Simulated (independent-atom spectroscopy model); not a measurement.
Calculated for a thin film: kinematic factor at the mean atomic weight, Rutherford cross section in the laboratory frame with L'Ecuyer screening, area = atoms × cross section. Energy loss, isotope splitting and nuclear resonances are left out, resolution is ideal, and atoms about as light as the ion give no peak. Conditions: 2 MeV ⁴He ions, scattering angle 165°.

Question: Which composition gives this spectrum?

| energy (keV) | relative intensity |
| --- | --- |
| 1529 | 14.8 |
| 1833 | 100.0 |

In this model the signal per atom, relative to the largest, is 0.148 for the peak at 1529, 1.00 for the peak at 1833.

A. TaNi₃
B. Ta₃Ni
C. TaNi
D. Ta₂Ni

Answer: C. Assignments: 1529 Ni, 1833 Ta. Intensity over signal per atom gives Ni 14.8/0.148 ≈ 100, Ta 100.0/1.00 ≈ 100, in the ratio 1 : 1.
